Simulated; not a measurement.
Ga$_{2}$Se$_{3}$:
```
CELL_PARAMETERS angstrom
      3.32524     5.82480     0.00000
     -3.32524     5.82480     0.00000
     -2.14449     0.00000     6.28112
ATOMIC_POSITIONS crystal
  Ga 0.27887 0.21834 0.50498
  Ga 0.78166 0.72113 0.00498
  Ga 0.58579 0.58569 0.50119
  Ga 0.41431 0.41421 0.00119
  Se 0.74902 0.40675 0.88922
  Se 0.59325 0.25098 0.38922
  Se 0.21100 0.95378 0.35822
  Se 0.04622 0.78900 0.85822
  Se 0.90303 0.62268 0.39398
  Se 0.37732 0.09697 0.89398
```

Relaxed with PBEsol.

**Question.** Decompose the optical modes at the zone centre into irreducible representations, and say which are infrared and Raman allowed.

**Answer.** Point group m: Γ_opt = 13A' + 14A''. Infrared: A', A''. Raman: A', A''.

**Question.** Assign frequencies (DFPT, plane-wave PAW PBEsol; without the LO–TO term).

**Answer.** A'' 51, A' 53, A'' 59, A' 76, A' 82, A'' 88, A' 98, A'' 98, A'' 109, A' 112, A'' 121, A' 148, A'' 183, A' 186, A'' 187, A' 209, A'' 212, A' 214, A'' 219, A' 220, A'' 225, A'' 228, A' 235, A'' 261, A' 263, A'' 275, A' 278 cm⁻¹.

Space group Cc. The workflow started from a Materials Project entry (that database holds measured and hypothetical structures alike); the Crystallography Open Database files this formula in space group No. 9, but the cells were not matched. Its standing as an ambient phase is unchecked. The cell was relaxed with PBEsol under the symmetry of its start; its stability against distortions is not shown here.

Potentials: the later of the program's two PAW sets.
